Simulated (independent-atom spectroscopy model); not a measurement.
Simulated: angle-resolved photoelectron peak ratio of a uniform film on a substrate, with effective attenuation lengths from TPP-2M inelastic mean free paths (nominal band gaps) corrected for elastic scattering by the single-scattering albedo, Dirac-Hartree-Slater cross sections, magic-angle geometry in the dipole approximation. Angles are from the surface normal. Film BN (1.95 g/cm³) on Al₂O₃ (3.95 g/cm³), photon energy 9251.7 eV, peaks N 1s (film) and Al 1s (substrate).

Attenuation lengths: 17.2 nm for the film peak in the film, 15.3 nm for the substrate peak in the film and 12.7 nm in the substrate.

Problem. The model is R = R∞·[1 − exp(−d/(L_f cos θ))]/exp(−d/(L_s cos θ)), with L_f and L_s the lengths of the film and substrate peaks in the film, and R∞ = 0.1021 the ratio of the two bulk signals. How thick is the film?

```csv
emission angle (°),film/substrate ratio
0,0.00222
10,0.00226
20,0.00237
30,0.00257
40,0.00291
45,0.00316
50,0.00348
55,0.00391
```

Solution. d = 0.37 nm. At normal emission 1 − exp(−d/L_f) = 0.0212 and exp(−d/L_s) = 0.976, which gives R ≈ 0.00222.
